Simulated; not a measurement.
SnSe:
Space group Fm-3m (No. 225); a = b = c = 6.057 Å, α = β = γ = 90.00°

```
atom  site  symmetry       x       y       z
----  ----  --------  ------  ------  ------
Sn      4a      m-3m  0.0000  0.0000  0.0000
Se      4b      m-3m  0.5000  0.5000  0.5000
```
(The calculation used a cell of 2 atoms; values per cell refer to that cell.)

Relaxed with PBE. The unnamed program at the PBE level (PAW) gives no gap.

### Question
What gap does HSE06 give on the same cell (PAW)?

### Answer
0.31 eV. The hybrid was solved on a coarser mesh and at special points; its gap is the smallest among all of these. On such a mesh it can open a false gap in a semimetal.

| k | v1 PBE | c1 PBE | v1 HSE06 | c1 HSE06 |
|---|---|---|---|---|
| Γ | -2.30 | 4.09 | ? | ? |
| X | -3.71 | 2.93 | ? | ? |
| L | -0.15 | 0.35 | 0.00 | 0.30 |
| W | -0.97 | 1.32 | ? | ? |
| K | -2.60 | 3.04 | ? | ? |

### Question
Top valence (v1) and lowest conduction level (c1) in eV from each method's valence maximum (which need not be a listed point): supply the withheld HSE06 values.

### Answer

- X, v1 HSE06: -4.38
- X, c1 HSE06: 3.15
- K, v1 HSE06: -3.02
- K, c1 HSE06: 3.41
- W, v1 HSE06: -1.29
- W, c1 HSE06: 1.59
- Γ, v1 HSE06: -2.83
- Γ, c1 HSE06: 4.64

Cost on shared cores: the PBE run (SCF on a 12×12×12 mesh, then bands and DOS) very roughly 23 core-seconds, the HSE06 run (SCF on 6×6×6, then a few points) about 2.7 core-minutes (a rough figure); the tasks are unlike.

The first step of the workflow began from a Materials Project structure, measured or hypothetical; the Crystallography Open Database files this formula in space group No. 225, but the cells were not matched. It is not the phase usual at ambient conditions (space group No. 62). The PBE relaxation kept the symmetry of its start; phonons on a q-mesh show weakly imaginary modes. Scalar-relativistic: spin–orbit coupling is off unless named, which matters more the heavier the elements.

Potentials: the later of the program's two PAW sets.
